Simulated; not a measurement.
A starting guess for TiSi2:

```
CELL_PARAMETERS angstrom
      1.77596    -7.00863     0.00000
      1.77596     7.00863     0.00000
      0.00000     0.00000     3.49479
ATOMIC_POSITIONS crystal
  Si 0.93900 0.06100 0.75000
  Si 0.06100 0.93900 0.25000
  Si 0.25000 0.75000 0.75000
  Si 0.75000 0.25000 0.25000
  Ti 0.60400 0.39600 0.75000
  Ti 0.39600 0.60400 0.25000
```

Q: What pressure and largest force component does DFT-r²SCAN with PAW potentials find here?

A: -2.0 GPa and 0.62 eV/Å.

Q: Cell and atoms are relaxed under the start's symmetry. What changes?

A: The volume shrinks by 2.5 % and the energy changes by -21 meV/atom; space group Cmcm. Structure at the end of this first relaxation, on a coarse k-mesh:
```
CELL_PARAMETERS angstrom
      1.76436    -6.74496     0.00000
      1.76436     6.74496     0.00000
      0.00000     0.00000     3.56561
ATOMIC_POSITIONS crystal
  Si 0.94153 0.05847 0.75000
  Si 0.05847 0.94153 0.25000
  Si 0.25046 0.74954 0.75000
  Si 0.74954 0.25046 0.25000
  Ti 0.60298 0.39702 0.75000
  Ti 0.39702 0.60298 0.25000
```

The r²SCAN relaxation kept the symmetry of its start. The run is not spin-polarised.

Potentials: the later of the program's two PAW sets.
